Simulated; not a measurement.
Input file for the unnamed code:

Unnamed-code input:
```yaml
crystal:
  lattice:
    - [-2.087022447, 2.087022447, 4.891971896]
    - [2.087022447, -2.087022447, 4.891971896]
    - [2.087022447, 2.087022447, -4.891971896]
  atoms:
    - { symbol: Y, position: [0.9974875554, 0.9974875554, 0.0] }
    - { symbol: Si, position: [0.4149843284, 0.4149843284, 0.0] }
    - { symbol: Si, position: [0.2645314726, 0.7645314726, 0.5] }
    - { symbol: Si, position: [0.7645314726, 0.2645314726, 0.5] }
    - { symbol: Ir, position: [0.652475171, 0.652475171, 0.0] }
kpoints:
  mp_grid: { grid: [14, 14, 14] }
  band_path:
    path:
      - [[0.0, 0.0, 0.0], [0.0, 0.0, 0.5], [0.25, 0.25, 0.25], [0.0, 0.5, 0.0], [0.0, 0.0, 0.0], [0.5, 0.5, -0.5], [0.2955015658, 0.7044984342, -0.2955015658]]  # Γ-X-P-N-Γ-M-S
      - [[-0.2955015658, 0.2955015658, 0.2955015658], [0.0, 0.0, 0.0]]  # S_0-Γ
      - [[0.0, 0.0, 0.5], [-0.0910031317, 0.0910031317, 0.5]]  # X-R
      - [[0.5, 0.5, -0.0910031317], [0.5, 0.5, -0.5]]  # G-M
    npoints: 12
hamiltonian:
  xc: r2scan
  pseudopotentials: { kind: paw }
scf:
  n_extra_bands: 10
  convergence: { dr2_threshold: 0.0000000001 }
  occupations: { method: gaussian, width: 0.05 }
checkpoint: { write: metal.run }
output:
  forces: true
  stress: true
  eigenvalues: true
  cutoff_correction: 700 eV
  dos:
    e_range: [-15.0, 12.0]
    de: 0.05
    nscf_kmesh: { grid: [21, 21, 21] }
    projected: { site_lists: { cell: [Ir, Si, Y] } }
```

Output (shortened):

```
Pseudopotentials: kind: paw
Pseudopotential: Y, paw, valence charge 11
Pseudopotential: Si, paw, valence charge 4
Pseudopotential: Ir, paw, valence charge 17
Functional definition: r2SCAN
Crystal: 5 atoms, lattice volume = 85.231 Å³
Basis set: ecut = 500 eV, 2153 PW (Γ), exchange–correlation on 180×180×180 points (64 copies of the dense FFT grid, shifted against one another)
Bands: 30, of which v1, the nominal top of the filled ones, is band 20 counted from 1 (19 counted from 0)
Symmetry: 8 space group operations
Space group: I4mm (ITA 107), of the structure as read, at distance tolerance 4.4e-5 Å
k-points: 244 of 2744 (time reversal used)
PAW frozen core: Y, regenerated for the run's functional
PAW frozen core: Si, regenerated for the run's functional
PAW frozen core: Ir, regenerated for the run's functional
Initial wavefunctions: pseudopotential atomic-orbital guess
Eigensolver: davidson
Functional: x = r2scan, c = r2scan; τ floored in thin density (d = 2e-4 eV/Å³)
SCF iter   1: F=—  HF=-17729.772489 eV  |F-HF|=—  |Δ(HF+E_count)|=         —  Δρ=1.22e-2  dr2=2.77e-1  dr2_τ=1.15e-1  ethr=1.77e-3  ⟨swp⟩=5.6  Hψ=33480  notcnv=0  defer=274
all-band conjugate gradients solve this SCF's bands
preconditioner: auto → Kerker (q_TF=auto, 2.405 Å⁻¹)
SCF iter   2: F=—  HF=-17729.808053 eV  |F-HF|=—  |Δ(HF+E_count)|=   3.56e-2  Δρ=4.91e-3  dr2=2.62e-2  dr2_τ=1.24e-2  ethr=6.91e-4  ⟨swp⟩=2.8  Hψ=13241  notcnv=0  defer=623
SCF iter   3: F=—  HF=-17729.809464 eV  |F-HF|=—  |Δ(HF+E_count)|=   1.41e-3  Δρ=2.82e-3  dr2=1.01e-2  dr2_τ=2.80e-4  ethr=6.55e-5  ⟨swp⟩=1.0  Hψ=6698  notcnv=0  defer=623
SCF iter   4: F=—  HF=-17729.808996 eV  |F-HF|=—  |Δ(HF+E_count)|=   4.69e-4  Δρ=4.95e-4  dr2=1.78e-4  dr2_τ=1.00e-5  ethr=2.53e-5  ⟨swp⟩=2.3  Hψ=11579  notcnv=0  defer=623
SCF iter   5: F=—  HF=-17729.809085 eV  |F-HF|=—  |Δ(HF+E_count)|=   8.97e-5  Δρ=1.34e-4  dr2=2.96e-5  dr2_τ=1.81e-6  ethr=4.45e-7  ⟨swp⟩=2.0  Hψ=10344  notcnv=0  defer=623
SCF iter   6: F=—  HF=-17729.809093 eV  |F-HF|=—  |Δ(HF+E_count)|=   7.99e-6  Δρ=3.76e-5  dr2=1.80e-6  dr2_τ=8.01e-8  ethr=7.40e-8  ⟨swp⟩=2.0  Hψ=9802  notcnv=0  defer=623
SCF iter   7: F=—  HF=-17729.809166 eV  |F-HF|=—  |Δ(HF+E_count)|=   7.30e-5  Δρ=9.15e-6  dr2=1.35e-7  dr2_τ=4.30e-9  ethr=4.49e-9  ⟨swp⟩=2.5  Hψ=10751  notcnv=0  defer=623
SCF iter   8: F=—  HF=-17729.809166 eV  |F-HF|=—  |Δ(HF+E_count)|=   3.78e-8  Δρ=1.82e-6  dr2=5.09e-9  dr2_τ=9.43e-11  ethr=3.38e-10  ⟨swp⟩=2.2  Hψ=9541  notcnv=0  defer=623
SCF iter   9: F=-17729.809166 eV  HF=-17729.809166 eV  |F-HF|=2.55e-11  |Δ(HF+E_count)|=   1.71e-9  Δρ=2.93e-7  dr2=6.67e-11  dr2_τ=4.40e-12  ethr=1.00e-12  ⟨swp⟩=8.5  Hψ=37466  notcnv=0
SCF 1 converged in 9 iterations: F = -17729.809166 eV  dr2 = 6.67e-11
NSCF: frozen V_eff on 112 k-points
NSCF: frozen V_eff on 726 k-points
SCF converged after 9 iterations
Free energy (F): -17729.809166 eV
Harris-Foulkes:  -17729.809166 eV  (|F-HF|=2.55e-11)
Internal energy: -17729.807797 eV  (E = F + TS)
E sigma→0 (E₀):  -17729.808482 eV
Entropy (-TS):   -0.001369 eV (-0.274 meV/atom)
Estimated correction to a cutoff of 700 eV: -0.005316 eV
Fermi energy:    13.459157 eV
--- Per-component energies (eV) ---
  E_band       = -312.300071
  E_kinetic    = 1057.366653
  E_local      = -2724.293483  (includes V_loc(G=0)·N_el)
  E_nonlocal   = 195.672079
  E_hartree    = 1064.769580
  E_xc         = -583.409580
  E_vxc        = -713.808503  (∫ρ·V_xc dr)
  E_paw        = -13649.447934  (= ΣΔE_a)
  E_vpaw       = -296.557526  (= ΣTr[D̂ρ^β])
  E_aug_tail   = 0.000023  (compensation charges beyond the density's cutoff)
  E_vtau       = 39.781448  (kinetic-family band-sum trace: ∫τ·v_τ [+ j·A + Jᵃ·Aᵃ] dr)
  E_ewald      = -3089.764989
  E_core_change = -0.700146  (= ΣΔE_core)
  E_smearing   = -0.001369  (= −TS)
  E_closure    = 0.000000  (closes the sum)
  Σ components = -17729.809166   (vs F -17729.809166, Δ=0.00e0)
  [band-id]    e_kinetic+e_local+e_nonlocal+2·e_hartree+e_vxc+e_vpaw+e_augmentation_tail+e_vtau = -312.300150   (vs E_band -312.300071, Δ=-7.89e-5)
--- Forces (eV/Å), atoms counted from 1 ---
  atom   1  Y      0.00000000     0.00000000     0.00059464
  atom   2  Si     0.00000000     0.00000000    -0.00171651
  atom   3  Si     0.00000000     0.00000000     0.00066858
  atom   4  Si     0.00000000     0.00000000     0.00066858
  atom   5  Ir     0.00000000     0.00000000    -0.00021968
  max |Σ_I F_I| component: 4.39e-6 eV/Å
--- Stress (GPa, compression-positive) ---
        0.000923       0.000000       0.000000
        0.000000       0.000923       0.000000
        0.000000       0.000000       0.001176
  P = ⅓ Tr σ = 0.0010 GPa (0.010 kbar)
  The stress holds the Pulay correction. Without it, at fixed plane waves, as pw.x and ABINIT print it: P = -0.0345 GPa
  The stress includes an estimate of the error left by incomplete SCF convergence (largest component 0.0000 GPa).
--- Band table (eV; the first three rows and the last of 244) ---
  k-point 0: bands = ["-81.0403", "-37.3941", "-37.3635", "-37.3635", "-31.1925", "-10.5990", "-10.4954", "-10.4954", "0.2054", "5.8763", "6.3026", "7.4622", "7.4622", "8.4263", "9.9147", "9.9353", "10.1524", "11.5521", "11.5521", "13.4260", "13.4260", "13.9993", "15.7957", "15.9462", "17.1415", "17.1415", "17.6544", "18.9972", "18.9972", "19.1589"]
  k-point 1: bands = ["-81.0403", "-37.3940", "-37.3636", "-37.3636", "-31.1922", "-10.5979", "-10.5002", "-10.4990", "0.2998", "5.9012", "6.0719", "7.3022", "7.5626", "8.5827", "9.8110", "10.0610", "10.1150", "11.6240", "11.6987", "12.7891", "13.3116", "14.2333", "15.9444", "16.2737", "16.8829", "17.1141", "17.6224", "18.8061", "19.0568", "19.6429"]
  k-point 2: bands = ["-81.0403", "-37.3939", "-37.3641", "-37.3641", "-31.1912", "-10.5951", "-10.5130", "-10.5092", "0.5768", "5.5946", "5.9396", "7.0522", "7.7567", "8.8060", "9.5055", "9.9345", "10.4457", "11.5805", "11.7871", "12.1672", "13.2117", "14.6562", "16.2809", "16.3024", "16.8597", "17.0627", "17.4942", "18.5590", "19.0386", "20.1041"]
  k-point 243: bands = ["-81.0403", "-37.3942", "-37.3635", "-37.3635", "-31.1921", "-10.6175", "-10.4959", "-10.4959", "0.9302", "4.0034", "6.0054", "7.9091", "7.9091", "7.9348", "10.0106", "10.2908", "10.2908", "11.0588", "12.6870", "14.1968", "14.1968", "15.1562", "15.3182", "15.4703", "17.2371", "17.2651", "17.2651", "18.0337", "18.3289", "18.8332"]
  band table: 30 of 30 bands, residual norms ≤ 1.0e-3 eV
```

Cost: very roughly 5 core-minutes on shared cores.

The workflow started from a Materials Project entry (that database holds measured and hypothetical structures alike); the Crystallography Open Database copy checked does not list it. Its standing as an ambient phase is unchecked. Symmetry was held in the r²SCAN relaxation; its stability against distortions is not shown here. The run is not spin-polarised. Scalar-relativistic: spin–orbit coupling is off unless named, which matters more the heavier the elements.

Potentials: the later of the program's two PAW sets.

The unnamed code is a plane-wave DFT program.
